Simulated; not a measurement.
Input and command of a plane-wave DFT calculation:

```yaml
crystal:
  lattice:
    - [15.9, 0.0, 0.0]
    - [0.0, 13.4, 0.0]
    - [0.0, 0.0, 15.2]
  atoms:
    - { symbol: Si, position: [0.4380036316, 0.5154344775, 0.3643603793] }
    - { symbol: Si, position: [0.6859891052, 0.5154344775, 0.3643603793] }
    - { symbol: Si, position: [0.4380036316, 0.3455483409, 0.5785049122] }
    - { symbol: Si, position: [0.3140108948, 0.6003775459, 0.5785049122] }
    - { symbol: Si, position: [0.6859891052, 0.3455483409, 0.5785049122] }
    - { symbol: Si, position: [0.5619963684, 0.6003775459, 0.5785049122] }
    - { symbol: Ge, position: [0.4380036316, 0.5154344775, 0.6323501471] }
    - { symbol: Ge, position: [0.6859891052, 0.5154344775, 0.6323501471] }
    - { symbol: Ge, position: [0.4380036316, 0.3455483409, 0.4182056141] }
    - { symbol: Ge, position: [0.3140108948, 0.6003775459, 0.4182056141] }
    - { symbol: Ge, position: [0.6859891052, 0.3455483409, 0.4182056141] }
    - { symbol: Ge, position: [0.5619963684, 0.6003775459, 0.4182056141] }
    - { symbol: H, position: [0.4380036316, 0.5154344775, 0.2663340635] }
    - { symbol: H, position: [0.6859891052, 0.5154344775, 0.2663340635] }
    - { symbol: H, position: [0.762359187, 0.5677529378, 0.3975249427] }
    - { symbol: H, position: [0.3616335498, 0.2932298806, 0.6116694756] }
    - { symbol: H, position: [0.5143737133, 0.2932298806, 0.6116694756] }
    - { symbol: H, position: [0.237640813, 0.5480590856, 0.6116694756] }
    - { symbol: H, position: [0.3140108948, 0.7050144664, 0.6116694756] }
    - { symbol: H, position: [0.6096190235, 0.2932298806, 0.6116694756] }
    - { symbol: H, position: [0.762359187, 0.2932298806, 0.6116694756] }
    - { symbol: H, position: [0.5619963684, 0.7050144664, 0.6116694756] }
    - { symbol: H, position: [0.4380036316, 0.5154344775, 0.7336659365] }
    - { symbol: H, position: [0.6859891052, 0.5154344775, 0.7336659365] }
    - { symbol: H, position: [0.7649219414, 0.5695085908, 0.5980726788] }
    - { symbol: H, position: [0.3590707954, 0.2914742276, 0.3839281459] }
    - { symbol: H, position: [0.5169364678, 0.2914742276, 0.3839281459] }
    - { symbol: H, position: [0.2350780586, 0.5463034326, 0.3839281459] }
    - { symbol: H, position: [0.3140108948, 0.7085257724, 0.3839281459] }
    - { symbol: H, position: [0.6070562691, 0.2914742276, 0.3839281459] }
    - { symbol: H, position: [0.7649219414, 0.2914742276, 0.3839281459] }
    - { symbol: H, position: [0.5619963684, 0.7085257724, 0.3839281459] }
basis:
  ecutwfc: 420
kpoints:
  mp_grid: { grid: [1, 1, 1] }
hamiltonian:
  xc: pbe
scf:
  occupations: { method: gaussian, width: 0.05 }
output:
  forces: true
  eigenvalues: true
  populations: true
  write_density: true
  write_potential: true
  elf: true
  volumetric_format: npy
relax:
  adjacent_minimum: "off"
  f_tol: 0.03
  max_steps: 40
```

```bash
dft run input.yaml --threads 4 --pin off --max-ram 11264MiB --backend cpu --events-out ev --progress --plain --runs-dir out
```

Processor: Intel(R) Xeon(R) Platinum 8259CL CPU @ 2.50GHz (Skylake/Cascade Lake), 4 threads, on a host shared with other jobs.

Question: How long does it run, and how much memory does it take?

Answer: About 81 s on 4 threads of Intel(R) Xeon(R) Platinum 8259CL CPU @ 2.50GHz (Skylake/Cascade Lake), with other jobs on the host, peak memory 1.9 GiB. It solves 96 bands at 1 k points (the mesh reduced by the symmetry that the task leaves, which can be less than the crystal's) with about 63283 plane waves, in 60 SCF iterations over 9 ionic steps.
